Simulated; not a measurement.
The relaxed structure here is a generated cell of P: the first start was made by placing the elements on the sites of a structure type, and the end was not matched to a known phase here, so it may be hypothetical. Known forms of P include space group No. 64.

A relaxed structure of P. Space group I4/mmm (No. 139). All values below come from PBEsol (plane waves to 420 eV, PAW, scalar-relativistic).

```cif
data_P4
_chemical_formula_sum 'P4'
_space_group_name_H-M_alt 'I4/mmm'
_space_group_IT_number 139
_space_group_name_Hall '-I 4 2'
_cell_length_a 3.43727
_cell_length_b 3.43727
_cell_length_c 4.86197
_cell_angle_alpha 90.000
_cell_angle_beta 90.000
_cell_angle_gamma 90.000
loop_
_atom_site_label
_atom_site_type_symbol
_atom_site_symmetry_multiplicity
_atom_site_Wyckoff_symbol
_atom_site_fract_x
_atom_site_fract_y
_atom_site_fract_z
_atom_site_occupancy
P1 P 4 e 0.00000 0.00000 0.26384 1
```
(The calculation used a cell of 2 atoms; values per cell refer to that cell.)

| Quantity | Value |
|---|---|
| Volume per atom | 14.36 Å³ |
| Density | 3.58 g/cm³ |
| Band gap | zero (metallic) |
| Density of states at the Fermi level | about 0.35 states/eV/atom (0.05 eV Fermi–Dirac broadening, 19×19×19 k-mesh) |
| Shortest distances | P–P 2.30 Å |
| k-mesh | 19×19×19 |

Band energies at high-symmetry points (eV from the Fermi level; labels of this space group; no spin-orbit coupling), from −5 eV up to 1.2 eV:

| point | energies |
|---|---|
| Γ | -2.49 -2.27 -2.27 -1.60 |
| X | 0.48 |
| P | -0.39 1.13 |
| N | -2.25 -1.73 -1.25 -0.73 1.05 |
| M | 0.64 |
| S | -4.78 -3.56 |
| S0 | -4.78 -3.56 |
| R | 0.37 0.38 |

No spin polarisation in the result.

The run could not lose the symmetry of its start, so the end can be a saddle point.

It was reached from a disturbed copy of a Pm-3m (No. 221) cell (simple cubic type). The two are too close in energy to rank here: the cubic cell's own energy differs by about 0.02 eV/atom between runs on 16×16×16 and 19×19×19 k-meshes, as much as the two structures differ.
